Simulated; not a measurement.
**Mg3C2, a known structure type with other elements, at an estimated volume**

```
Mg C
1.0
     5.45644    0.00000    0.00000
     0.00000    5.45644    0.00000
     0.00000    0.00000    5.45644
Mg C
6 4
Direct
  0.00000 0.50000 0.50000
  0.00000 0.50000 0.00000
  0.50000 0.00000 0.50000
  0.00000 0.00000 0.50000
  0.50000 0.00000 0.00000
  0.50000 0.50000 0.00000
  0.25000 0.25000 0.25000
  0.25000 0.75000 0.75000
  0.75000 0.75000 0.25000
  0.75000 0.25000 0.75000
```

Single point with PBE, no spin polarisation. Cutoff 420 eV, PAW datasets, 6×6×6 Γ-centred k mesh, fermi-dirac filling (width 0.1462 eV).

(1) What happens at the Fermi level?

(2) What is the formation energy?

(3) Is the cell too large or too small?

(4) Describe some of the short contacts.

Origin: a known structure type with other elements, at an estimated volume, so it need not be a known compound.

## Answers

(1) It is a metal, with about 1.9 states/eV a cell as the mean within 0.25 eV of the Fermi level, mostly C p (92 %).

(2) 0.86 eV an atom against the elements' usual phases (free molecules for gases, crystals otherwise, with no correction for O₂ or N₂), so at this geometry it isn't bound against them. Relaxing would lower it.

(3) The pressure is -5.0 GPa (compression positive), so with the atoms held at these fractions the cell would first shrink.

(4) Mg–C at 2.36 Å: least valence density 0.22 e/Å³ and ELF 0.09 there. Mg–Mg at 2.73 Å: least valence density 0.12 e/Å³ and ELF 0.24 there. Both are smooth PAW fields, read partly inside the augmentation spheres.

The run behind this (10 atoms in its input) needed 69 s of wall time on one thread (processor not recorded). The program was a development build.
